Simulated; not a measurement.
The relaxed structure here is a generated cell of W: the first start was made by placing the elements on the sites of a structure type, and the end was not matched to a known phase here, so it may be hypothetical. Known forms of W include space group No. 229.

The end point of a relaxation of W. Space group P6/mmm (No. 191). All values below come from PBE (plane waves to 420 eV, PAW, scalar-relativistic).

```cif
data_W3
_chemical_formula_sum 'W3'
_space_group_name_H-M_alt 'P 1'
_space_group_IT_number 1
_cell_length_a 4.69149
_cell_length_b 4.69149
_cell_length_c 2.60473
_cell_angle_alpha 90.000
_cell_angle_beta 90.000
_cell_angle_gamma 120.000
loop_
_space_group_symop_operation_xyz
  'x, y, z'
loop_
_atom_site_label
_atom_site_type_symbol
_atom_site_fract_x
_atom_site_fract_y
_atom_site_fract_z
_atom_site_occupancy
W1 W 0.00000 0.00000 0.00000 1
W2 W 0.33333 0.66667 0.50000 1
W3 W 0.66667 0.33333 0.50000 1
```

| Quantity | Result |
|---|---|
| Volume per atom | 16.55 Å³ |
| Density | 18.45 g/cm³ |
| Band gap | no gap (metallic) |
| Density of states at the Fermi level | about 1.6 states/eV/atom (0.05 eV Fermi–Dirac broadening, 12×12×18 k-mesh) |
| Shortest distances | W–W 2.60 Å |
| k-mesh | 12×12×18 |

Band energies at high-symmetry points (eV from the Fermi level; labels of this space group; no spin-orbit coupling), from −5 eV up to 1.9 eV:

```csv
point,energies
Γ,-3.44 -2.50 -2.50 -2.46 -2.46 -2.29 -0.31 -0.31
M,-3.39 -3.13 -2.76 -2.22 -2.13 0.29 1.03
K,-3.18 -3.18 -2.87 -1.72 -1.35 -1.35 1.79 1.79 1.84
A,-5.00 -5.00 -4.28 -4.28 -4.17 -2.63 -1.09 -1.09 0.23 0.23
L,-4.96 -4.49 -3.82 -2.38 -2.30 -1.77 -0.24 -0.15 0.18 1.29
H,-4.11 -4.11 -3.27 -3.27 -2.53 -1.13 -1.13 -0.22 -0.22 0.29
```

No spin polarisation in the result.

The run could not lower the symmetry of its start; a shaken copy of this end point relaxes with PBE to Im-3m (No. 229), 0.55 eV/atom lower.
